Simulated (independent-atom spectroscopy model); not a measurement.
YbAl₈Cu₄: ion backscattering

Material: YbAl₈Cu₄, density 5.328 g/cm³ (from a DFT-relaxed cell). Simulated ion backscattering from a thin film (Rutherford cross sections with L'Ecuyer screening, mean atomic weights, no energy loss or resonances); ideal resolution, and atoms about as light as the ion give no peak.

Conditions: 2 MeV ⁴He ions, scattering angle 160°.

```tsv
energy (keV)	assignment	relative intensity	kinematic factor	cross section (b/sr)
1120	Al	26.8	0.5600	0.223
1566	Cu	68.9	0.7830	1.14
1828	Yb	100.0	0.9142	6.65
```

Question: How do the shares of the listed intensity compare with the atomic fractions?

Answer: Yb: 51.1 % of the intensity, 7.7 % of the atoms; Cu: 35.2 % of the intensity, 30.8 % of the atoms; Al: 13.7 % of the intensity, 61.5 % of the atoms. The Rutherford cross section grows roughly as Z².
